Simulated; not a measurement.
NaNbO3:
```
CELL_PARAMETERS angstrom
      5.46973     0.00000     0.00000
      0.00000     7.68061     0.00000
      0.00000     0.00000     5.38148
ATOMIC_POSITIONS crystal
  Na 0.46823 0.25000 0.99373
  Na 0.96823 0.25000 0.50627
  Na 0.53177 0.75000 0.00627
  Na 0.03177 0.75000 0.49373
  Nb 0.00000 0.00000 0.00000
  Nb 0.50000 0.50000 0.50000
  Nb 0.00000 0.50000 0.00000
  Nb 0.50000 0.00000 0.50000
  O  0.01761 0.25000 0.07705
  O  0.51761 0.25000 0.42295
  O  0.98239 0.75000 0.92295
  O  0.48239 0.75000 0.57705
  O  0.29072 0.53977 0.20790
  O  0.79072 0.96023 0.29210
  O  0.70928 0.03977 0.79210
  O  0.20928 0.46023 0.70790
  O  0.70928 0.46023 0.79210
  O  0.20928 0.03977 0.70790
  O  0.29072 0.96023 0.20790
  O  0.79072 0.53977 0.29210
```

Relaxed with LDA. Special points in fractions of this cell's reciprocal vectors: Γ (0.000, 0.000, 0.000); X (0.500, 0.000, 0.000); S (0.500, 0.500, 0.000); Y (0.000, 0.500, 0.000); Z (0.000, 0.000, 0.500); U (0.500, 0.000, 0.500); R (0.500, 0.500, 0.500); T (0.000, 0.500, 0.500).

Q: List the band energies nearest the valence-band maximum at these points for the unnamed program at the LDA level (PAW).

A: In eV from the valence-band maximum; about four levels below and three above (degenerate sets whole), none deeper than 8.9 eV; points with the same levels are listed once.

```json
[
 {"k": "Γ", "below": "-0.20 -0.15 -0.06 -0.03", "above": "2.20 2.20 2.31"},
 {"k": "X", "below": "-0.38 -0.38 -0.35 -0.35", "above": "3.55 3.55 3.68 3.68"},
 {"k": "S", "below": "-0.36 -0.36 -0.36 -0.36", "above": "4.14 4.14 4.14 4.14"},
 {"k": "Y", "below": "-0.35 -0.35 -0.04 -0.04", "above": "2.31 2.31 3.51 3.51"},
 {"k": "Z", "below": "-0.39 -0.39 -0.38 -0.38 -0.28 -0.28", "above": "3.61 3.61 3.62 3.62"},
 {"k": "U", "below": "-0.43 -0.43 -0.02 -0.02", "above": "2.26 2.26 4.22 4.22"},
 {"k": "R", "below": "-0.34 -0.34 -0.34 -0.34", "above": "3.56 3.56 3.56 3.56"},
 {"k": "T", "below": "-0.32 -0.32 -0.26 -0.26", "above": "4.17 4.17 4.18 4.18"}
]
```

Space group Pnma. Symmetry was held in the LDA relaxation. At this level the phase is dynamically unstable (imaginary phonons). The run is not spin-polarised. Spin–orbit coupling is left out wherever it is not named.

Potentials: the later of the program's two PAW sets.
